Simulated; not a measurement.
Data:

MnF$_{2}$:
```
CELL_PARAMETERS angstrom
      3.44160    -3.44160     0.00000
      3.44160     3.44160     0.00000
      0.00000     0.00000     3.29393
ATOMIC_POSITIONS crystal
  Mn 0.00000 0.00000 0.00000
  Mn 0.50000 0.50000 0.50000
  F  0.69614 0.69614 0.00000
  F  0.80386 0.19614 0.50000
  F  0.30386 0.30386 0.00000
  F  0.19614 0.80386 0.50000
```
The run is spin-polarised.

This is the r²SCAN-relaxed structure.

All from plane-wave PAW r²SCAN, unless another level is named. Give the magnetic order.

antiferromagnetic.

Predict the Bader charges.

Mn +1.64, F -0.82 e.

Space group P4_2/mnm (rutile). The r²SCAN relaxation kept the symmetry of its start, as lowered by the spin order. Magnetic state: antiferromagnetic, chosen from 5 collinear starts compared on coarse meshes (ties went to the first, and starts can fall back to one state), not a proven ground state. Other orbital occupations within this spin state were not tried. No Hubbard U is applied.

Potentials: the later of the program's two PAW sets.
